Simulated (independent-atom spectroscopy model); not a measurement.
## Electron backscattering and penetration of ZrSb₂

Material: ZrSb₂, density 7.471 g/cm³ (from a DFT-relaxed cell). Simulated by single-scattering Monte Carlo in a thick homogeneous target (6000 tracks per energy, so values carry statistical noise): Dirac partial-wave elastic cross sections of free atoms and continuous slowing down by the Joy-Luo formula, without straggling or secondary electrons. Tracks are followed down to 3 % of the beam energy or 100 eV, whichever is larger.

Input settings:

```yaml
task: "sem"
elements: ["Zr", "Sb"]
counts: [1, 2]
density: 7.471   # g/cm^3
beam_energy: [20, 25, 50]   # keV
tilt: 0   # deg
```

Beam tilt 0° from the normal.

```csv
beam (keV),backscatter coefficient,mean exit energy / beam energy,depth holding 99 % of tracks (nm),median deposition depth (nm),radius holding 90 % of exits (nm)
20,0.40,0.74,1300,380,660
25,0.40,0.73,1800,540,1000
50,0.41,0.74,5700,1700,3100
```

Run: 3.3 s of CPU time on 1 thread of Intel(R) Xeon(R) Processor @ 2.60GHz (shared host), peak memory 0.87 GiB.
